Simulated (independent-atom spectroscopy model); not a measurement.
**X-ray reflectivity of LiF / MoS₂ / AlN / GaN**

Simulated: specular X-ray reflectivity by Parratt recursion with Névot-Croce roughness and Henke factors; no beam divergence or background; θ is the grazing angle of incidence, not 2θ. Photon energy 8047.8 eV; layers from the top.

```
layer  density (g/cm³)  thickness (nm)  roughness of its top (nm)
  LiF             2.32            16.7                       0.57
 MoS₂             4.69            20.5                        0.3
  AlN             2.81            9.51                       0.38
  GaN             6.15       substrate                       0.36
```

```
θ (°)  log₁₀ R
 0.07     0.00
 0.09     0.00
 0.11     0.00
 0.13     0.00
 0.15     0.00
 0.17    -0.01
 0.19    -0.01
 0.21    -0.01
 0.23    -0.03
 0.25    -0.07
 0.27    -0.19
 0.29    -0.46
 0.31    -0.18
 0.33    -0.22
 0.35    -0.96
 0.37    -1.52
 0.39    -0.97
 0.41    -1.15
 0.43    -1.70
 0.45    -2.25
 0.47    -2.64
 0.49    -3.49
 0.51    -2.22
 0.53    -1.95
 0.55    -2.12
 0.57    -2.67
 0.59    -2.49
 0.61    -2.10
 0.63    -2.07
 0.65    -2.33
 0.67    -2.77
 0.69    -2.81
 0.71    -2.79
 0.73    -3.16
 0.75    -3.32
 0.77    -2.68
 0.79    -2.42
 0.81    -2.46
 0.83    -2.78
 0.85    -3.58
```

The reflectivity stays below one half from 0.35° on. Away from its ends the grid shows 6 minima deeper than 0.02 in log₁₀ R, and log₁₀ R is -3.6 at 0.85°.
